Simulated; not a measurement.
Bi₂S₃ (La2O3 or Ni2Al3 type), relaxed and computed with several functionals (plane waves, PAW).

```json
[
 {"functional": "PBEsol", "a (Å)": "3.996", "c (Å)": "9.551", "V (Å³/atom)": "26.42", "gap (eV)": "0.77", "ΔH_f (eV/atom)": "-0.37"},
 {"functional": "r²SCAN", "a (Å)": "4.037", "c (Å)": "9.755", "V (Å³/atom)": "27.53", "gap (eV)": "1.23", "ΔH_f (eV/atom)": "-0.40"},
 {"functional": "PBE", "a (Å)": "…", "c (Å)": "…", "V (Å³/atom)": "…", "gap (eV)": "…", "ΔH_f (eV/atom)": "…"}
]
```

Question: Fill in the missing entries.

Answer: 
- PBE, a (Å): 4.057
- PBE, c (Å): 10.406
- PBE, V (Å³/atom): 29.66
- PBE, gap (eV): 1.05
- PBE, ΔH_f (eV/atom): -0.36

Constructed cells (a structure type filled with these elements, in neither database checked): Bi2S3, La2O3 or Ni2Al3 type. All cells were relaxed under the symmetry of their starts (and spin orders); stability against distortions was not tested throughout. Spin–orbit coupling is left out wherever it is not named.

Potentials: the earlier of the program's two PAW sets. The files were generated under PBE; for other functionals the program regenerates the frozen cores, and for LDA and PBEsol the local potential too.

The program is a plane-wave DFT code.

Formation energies count from the lowest solids of the elements computed at the same level, not from gases.
